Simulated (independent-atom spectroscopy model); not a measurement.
Model calculation of the angle-resolved photoelectron peak ratio of a uniform film on a substrate, with effective attenuation lengths from TPP-2M inelastic mean free paths (nominal band gaps) corrected for elastic scattering by the single-scattering albedo, Dirac-Hartree-Slater cross sections, magic-angle geometry in the dipole approximation. Angles are from the surface normal. Film CeO₂ (6.59 g/cm³) on Si (2.33 g/cm³), photon energy 1253.6 eV, peaks Ce 3d5/2 (film) and Si 2s (substrate).

Attenuation lengths: 0.696 nm for the film peak in the film, 1.60 nm for the substrate peak in the film and 2.33 nm in the substrate.

Problem. The model is R = R∞·[1 − exp(−d/(L_f cos θ))]/exp(−d/(L_s cos θ)), with L_f and L_s the lengths of the film and substrate peaks in the film, and R∞ = 4.520 the ratio of the two bulk signals. How thick is the film?

| emission angle (°) | film/substrate ratio |
| --- | --- |
| 0 | 4.76 |
| 10 | 4.83 |
| 20 | 5.07 |
| 30 | 5.52 |
| 40 | 6.28 |
| 45 | 6.85 |
| 50 | 7.61 |
| 55 | 8.65 |

Solution. d = 0.75 nm. At normal emission 1 − exp(−d/L_f) = 0.660 and exp(−d/L_s) = 0.627, which gives R ≈ 4.76.
